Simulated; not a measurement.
YNbN3 (cubic perovskite), relaxed with PBEsol (plane waves, PAW): a = 4.0108 Å, b = 4.0108 Å, c = 4.0108 Å, α = 90.00°, β = 90.00°, γ = 90.00°.

| Property | Value |
|---|---|
| ΔH_f (eV/atom) | -0.82 |
| B₀ by P(V) fit (GPa) | 207 |
| K_Hill (GPa) | 210 |
| G_Hill (GPa) | 87.5 |
| Θ_D (K) | 554 |

The same phase is relaxed and computed with r²SCAN in the same code. What are the cell and these values now?

a = b = c = 4.0326 Å, α = β = γ = 90.00°.

- ΔH_f (eV/atom) = -0.91
- B₀ by P(V) fit (GPa) = 208
- K_Hill (GPa) = 211
- G_Hill (GPa) = 92.9
- Θ_D (K) = 572

Typed or built starts, not in the databases checked: YNbN3, cubic perovskite. Began spin-polarised and lost the moments: YNbN3, cubic perovskite with PBEsol; YNbN3, cubic perovskite with r²SCAN. Unstable at this level: YNbN3, cubic perovskite with PBEsol. All cells were relaxed under the symmetry of their starts (and spin orders); stability against distortions was not tested throughout. Spin–orbit coupling is left out wherever it is not named.

Potentials: the later of the program's two PAW sets.

The program is a plane-wave DFT code.

Formation energies count from the lowest solids of the elements computed at the same level, not from gases.
